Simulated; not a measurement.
Input file for the program:

Input:
```yaml
crystal:
  lattice:
    - [-1.4479909397, 1.4479909397, 1.3689373964]
    - [1.4479909397, -1.4479909397, 1.3689373964]
    - [1.4479909397, 1.4479909397, -1.3689373964]
  atoms:
    - { symbol: Cu, position: [0.0, 0.0, 0.0] }
kpoints:
  mp_grid: { grid: [20, 20, 20] }
  band_path:
    path:
      - [[0.0, 0.0, 0.0], [0.0, 0.0, 0.5], [-0.5, 0.5, 0.5], [0.0, 0.0, 0.0], [0.4734474975, 0.4734474975, -0.4734474975]]  # Γ-X-M-Γ-Z
      - [[-0.4734474975, 0.5265525025, 0.4734474975], [-0.5, 0.5, 0.5]]  # Z_0-M
      - [[0.0, 0.0, 0.5], [0.25, 0.25, 0.25], [0.0, 0.5, 0.0], [0.0, 0.0, 0.0]]  # X-P-N-Γ
    npoints: 14
hamiltonian:
  xc: r2scan
  pseudopotentials: { kind: paw }
scf:
  n_extra_bands: 8
  convergence: { dr2_threshold: 0.0000000001 }
  occupations: { method: gaussian, width: 0.1 }
checkpoint: { write: metal.run }
output:
  forces: true
  stress: true
  eigenvalues: true
  cutoff_correction: 700 eV
  dos:
    e_range: [-15.0, 12.0]
    de: 0.05
    nscf_kmesh: { grid: [31, 31, 31] }
    projected: { site_lists: { cell: [Cu] } }
```

Output (shortened):

```
Pseudopotential: Cu, paw, valence charge 19
Functional definition: r2SCAN
Crystal: 1 atoms, lattice volume = 11.481 Å³
Basis set: ecut = 500 eV, 297 PW (Γ), exchange–correlation on 72×72×72 points (64 copies of the dense FFT grid, shifted against one another)
Bands: 18, of which v1, the nominal top of the filled ones, is band 10 counted from 1 (9 counted from 0)
Symmetry: 16 space group operations
Space group: I4/mmm (ITA 139), of the structure as read, at distance tolerance 2.3e-5 Å
k-points: 641 of 8000
SCF iter   1: F=—  HF=-6631.219106 eV  |F-HF|=—  |Δ(HF+E_count)|=         —  Δρ=3.94e-2  dr2=9.74e-2  dr2_τ=7.41e-4  ethr=1.77e-3  ⟨swp⟩=5.1  Hψ=57061  notcnv=0  defer=173
preconditioner: auto → none
SCF iter   2: F=—  HF=-6631.229846 eV  |F-HF|=—  |Δ(HF+E_count)|=   1.07e-2  Δρ=3.86e-2  dr2=9.21e-2  dr2_τ=1.04e-3  ethr=5.13e-4  ⟨swp⟩=2.7  Hψ=24456  notcnv=0  defer=1752
SCF iter   3: F=—  HF=-6631.201171 eV  |F-HF|=—  |Δ(HF+E_count)|=   2.87e-2  Δρ=4.07e-3  dr2=1.08e-3  dr2_τ=7.93e-6  ethr=4.85e-4  ⟨swp⟩=2.1  Hψ=16359  notcnv=0  defer=1754
SCF iter   4: F=—  HF=-6631.201076 eV  |F-HF|=—  |Δ(HF+E_count)|=   9.47e-5  Δρ=4.30e-4  dr2=1.64e-5  dr2_τ=5.90e-7  ethr=5.67e-6  ⟨swp⟩=1.3  Hψ=12937  notcnv=0  defer=1754
SCF iter   5: F=—  HF=-6631.201081 eV  |F-HF|=—  |Δ(HF+E_count)|=   5.19e-6  Δρ=1.46e-4  dr2=1.17e-6  dr2_τ=3.90e-8  ethr=8.64e-8  ⟨swp⟩=2.2  Hψ=12466  notcnv=0  defer=1754
SCF iter   6: F=—  HF=-6631.201083 eV  |F-HF|=—  |Δ(HF+E_count)|=   1.61e-6  Δρ=4.10e-5  dr2=1.20e-7  dr2_τ=1.43e-9  ethr=6.18e-9  ⟨swp⟩=2.0  Hψ=13380  notcnv=0  defer=1754
SCF iter   7: F=—  HF=-6631.201083 eV  |F-HF|=—  |Δ(HF+E_count)|=   2.86e-8  Δρ=5.02e-6  dr2=1.52e-9  dr2_τ=2.39e-11  ethr=6.33e-10  ⟨swp⟩=2.1  Hψ=12203  notcnv=0  defer=1754
SCF iter   8: F=-6631.201083 eV  HF=-6631.201083 eV  |F-HF|=9.09e-13  |Δ(HF+E_count)|=  2.05e-10  Δρ=4.46e-7  dr2=1.37e-11  dr2_τ=3.26e-13  ethr=1.00e-12  ⟨swp⟩=8.9  Hψ=47777  notcnv=0
SCF 1 converged in 8 iterations: F = -6631.201083 eV  dr2 = 1.37e-11
NSCF: frozen V_eff on 115 k-points
NSCF: frozen V_eff on 2176 k-points
SCF converged after 8 iterations
Free energy (F): -6631.201083 eV
Harris-Foulkes:  -6631.201083 eV  (|F-HF|=9.09e-13)
Internal energy: -6631.198858 eV  (E = F + TS)
E sigma→0 (E₀):  -6631.199970 eV
Entropy (-TS):   -0.002225 eV (-2.225 meV/atom)
Estimated correction to a cutoff of 700 eV: -0.000821 eV
Fermi energy:    17.175456 eV
--- Per-component energies (eV) ---
  E_band       = -376.175424
  E_kinetic    = 299.972365
  E_local      = -4008.733105  (includes V_loc(G=0)·N_el)
  E_nonlocal   = 395.547192
  E_hartree    = 1772.109110
  E_xc         = -83.885364
  E_vxc        = -124.797506  (∫ρ·V_xc dr)
  E_paw        = -1678.257882  (= ΣΔE_a)
  E_vpaw       = -491.365356  (= ΣTr[D̂ρ^β])
  E_aug_tail   = 0.000157  (compensation charges beyond the density's cutoff)
  E_vtau       = 8.982301  (kinetic-family band-sum trace: ∫τ·v_τ [+ j·A + Jᵃ·Aᵃ] dr)
  E_ewald      = -3327.650223
  E_core_change = -0.301108  (= ΣΔE_core)
  E_smearing   = -0.002225  (= −TS)
  E_closure    =  0.000000  (closes the sum)
  Σ components = -6631.201083   (vs F -6631.201083, Δ=0.00e0)
  [band-id]    e_kinetic+e_local+e_nonlocal+2·e_hartree+e_vxc+e_vpaw+e_augmentation_tail+e_vtau = -376.175731   (vs E_band -376.175424, Δ=-3.07e-4)
--- Forces (eV/Å), atoms counted from 1 ---
  atom   1  Cu     0.00000000     0.00000000     0.00000000
  max |Σ_I F_I| component: 0.0 eV/Å
--- Stress (GPa, compression-positive) ---
        0.004878       0.000000       0.000000
        0.000000       0.004878       0.000000
        0.000000       0.000000      -0.008885
  P = ⅓ Tr σ = 0.0003 GPa (0.003 kbar)
--- Band table (eV; the first three rows and the last of 641) ---
  k-point 0: bands = ["-99.3420", "-55.0970", "-55.0924", "-55.0924", "7.2225", "13.7443", "13.9777", "13.9777", "14.8115", "15.0556", "42.8725", "42.8725", "44.4981", "47.0054", "47.0054", "47.0684", "47.3080", "48.2310"]
  k-point 1: bands = ["-99.3416", "-55.0980", "-55.0955", "-55.0923", "7.3214", "13.7464", "13.9611", "14.0154", "14.7919", "15.0531", "41.4820", "42.8510", "44.2361", "45.9280", "45.9654", "46.8236", "47.5287", "49.3789"]
  k-point 2: bands = ["-99.3404", "-55.1046", "-55.1009", "-55.0920", "7.6151", "13.7494", "13.9132", "14.1258", "14.7410", "15.0462", "38.8985", "42.5389", "43.6449", "45.0063", "45.0783", "45.2441", "48.2870", "50.9564"]
  k-point 640: bands = ["-99.3110", "-55.1920", "-55.1920", "-55.1826", "12.1626", "12.2251", "15.5473", "15.5473", "15.6153", "25.1691", "25.1691", "27.4596", "30.7888", "31.5578", "34.8584", "58.3025", "64.8999", "64.8999"]
```

Cost: very roughly 70 core-seconds on shared cores.

The first step of the workflow began from a Materials Project structure, measured or hypothetical; the Crystallography Open Database copy checked does not list it. It is not the phase usual at ambient conditions (space group No. 225). Symmetry was held in the r²SCAN relaxation. At this level the phase is mechanically unstable. No spin polarisation was allowed.

Potentials: the later of the program's two PAW sets.

The program is a plane-wave DFT code.
